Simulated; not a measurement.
# Formation energy of ThGe2 (MoSi2-type structure)

Computed with an electronic-structure code (plane waves, PAW, 420 eV cutoff): LDA, scalar-relativistic, no spin polarisation, 10×10×10 k-mesh, Gaussian smearing of 0.05 eV. The datasets are the program's generated set soft_2.

The cell came from substitution into a structure type; whether the compound takes it is for experiment to say.

It takes space group I4/mmm (No. 139, tetragonal). Conventional cell: a = 4.153 Å, b = 4.153 Å, c = 8.179 Å, α = 90.00°, β = 90.00°, γ = 90.00°. Around Th (site symmetry 4/mmm) lie 10 Ge at 2.92 to 3.16 Å. Around Ge (site symmetry 4mm) lie 1 Ge at 2.34 Å. (Neighbours are counted to 15 % beyond the shortest distance.)

The elements were computed in their standard states with the same datasets, cutoff and functional (metals past bismuth relaxed, though not below 94.5 % of their measured volumes, the rest of the way estimated from pressure and bulk modulus). Absolute energies hang on the potentials; compare differences alone.

Energy of the relaxed cell (3 atoms, smearing extrapolated to zero): -21304.882 eV. Elements, in eV/atom: Th -12872.385, Ge -4215.720.

Problem. What is the formation energy?

Solution. [-21304.882 − (1 × -12872.385 + 2 × -4215.720)] / 3 = -0.35 eV/atom, or -34 kJ per mole of atoms.

The value is for 0 K, without zero-point energy. A negative value shows stability against the elements alone, not against other compounds or structures.

Spin–orbit coupling, which matters for such heavy elements, is left out.

Run time: the LDA single point behind this (3 atoms in its input) took 32 s (wall time) on 4 threads (processor not recorded). The command was `dft run input.yaml --threads 4 --pin off --max-ram 4096MiB --backend cpu --events-out ev --progress --plain --runs-dir out`. The program was a development build.
